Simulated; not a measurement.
Given:

SnTe:
```
CELL_PARAMETERS angstrom
      0.00000     3.20477     3.20477
      3.20477     0.00000     3.20477
      3.20477     3.20477     0.00000
ATOMIC_POSITIONS crystal
  Sn 0.00000 0.00000 0.00000
  Te 0.50000 0.50000 0.50000
```

This is the PBE-relaxed structure.

### Question
All from PBE (plane waves, PAW), unless another level is named. Predict the band gap.

### Answer
0.05 eV (direct).

### Question
Give the formation energy from the elements (no fitted shifts).

### Answer
-0.29 eV/atom.

### Question
Predict the valence-band maximum.

### Answer
at L.

Space group Fm-3m (rock salt). Symmetry was held in the PBE relaxation. The references are the lowest solids computed at this level, not always the standard phases. Scalar-relativistic: spin–orbit coupling is off unless named, which matters more the heavier the elements.

Potentials: the earlier of the program's two PAW sets.
